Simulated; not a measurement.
Ag (fcc (Cu type), space group No. 225) at seven volumes, PBEsol (plane waves, PAW), scaled uniformly. One row is withheld.

```json
[
 {"V (Å³/atom)": "15.151", "P (GPa)": "14.57"},
 {"V (Å³/atom)": "15.651", "P (GPa)": "8.70"},
 {"V (Å³/atom)": "16.150", "P (GPa)": "?"},
 {"V (Å³/atom)": "16.650", "P (GPa)": "0.01"},
 {"V (Å³/atom)": "17.149", "P (GPa)": "-3.19"},
 {"V (Å³/atom)": "17.649", "P (GPa)": "-5.82"},
 {"V (Å³/atom)": "18.148", "P (GPa)": "-7.96"}
]
```

Question: Fit the shown pressures and predict the withheld one.

Answer: Third-order Birch–Murnaghan: P = (3/2)B₀(x^(7/2) − x^(5/2))[1 + (3/4)(B′ − 4)(x − 1)] with x = (V₀/V)^(2/3). Least squares on the six rows gives V₀ = 16.651 Å³/atom, B₀ = 118.0 GPa, B′ = 5.68. At V = 16.150, x = 1.0206 and P = 3.93 GPa. The run itself gave 3.92 GPa.

Space group Fm-3m (fcc (Cu type)). The PBEsol relaxation kept the symmetry of its start. The run is not spin-polarised.

Potentials: the earlier of the program's two PAW sets. The files were generated under PBE; for other functionals the program regenerates the frozen cores, and for LDA and PBEsol the local potential too.
